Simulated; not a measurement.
EuS:
```
EuS
1.0
    0.00000     2.92507     2.92507
    2.92507     0.00000     2.92507
    2.92507     2.92507     0.00000
Eu S
1 1
Direct
  0.00000   0.00000   0.00000
  0.50000   0.50000   0.50000
```
Starting moments (μB, in the order of the atoms Eu S): 7.1 -0.1.

Relaxed with PBE.

Q: Map the spin density (μB/Å³) on the plane through (0.000, 0.000, 0.000) spanned by u = [1, 0, 0] and v = [0, 1, -1] in lattice vectors, from the unnamed program at the PBE level (PAW).

A: x is the fraction of u, y of v (the angle between them is 90°; rows are the nearest grid lines); atoms in the plane: Eu at (0.00, 0.00), S at (0.50, 0.50).
```
|9731000000000000001379|
|7620000000000000000267|
|3210000000000000000123|
|1000000000000000000001|
|0000000000000000000000|
|0000000000000000000000|
|0000000000000000000000|
|0000000000000000000000|
|0000000000000000000000|
|0000000000000000000000|
|0000000000000000000000|
|0000000000000000000000|
|0000000000000000000000|
|0000000000000000000000|
|0000000000000000000000|
|0000000000000000000000|
|0000000000000000000000|
|0000000000000000000000|
|1000000000000000000001|
|3210000000000000000123|
|7620000000000000000267|
|9731000000000000001379|
```
Scale: ten equal steps from -0.022 (start of '0') to 17.5 (end of '9'), in the order '0123456789'; x runs from 0.000 to 1.00, y from 0.000 (bottom) to 1.00 (top).

The density is the valence pseudo-density with augmentation charge, so density and ELF within about 1 Å of a nucleus are not all-electron values.

Space group Fm-3m (rock salt). Symmetry was held in the PBE relaxation. Magnetic state: ferromagnetic, chosen from 3 collinear starts compared on coarse meshes (ties went to the first, and starts can fall back to one state), not a proven ground state. Caveat: open 4f shells can settle in a state that is not the lowest. No Hubbard U is applied. Spin–orbit coupling is left out wherever it is not named.

Potentials: the later of the program's two PAW sets.
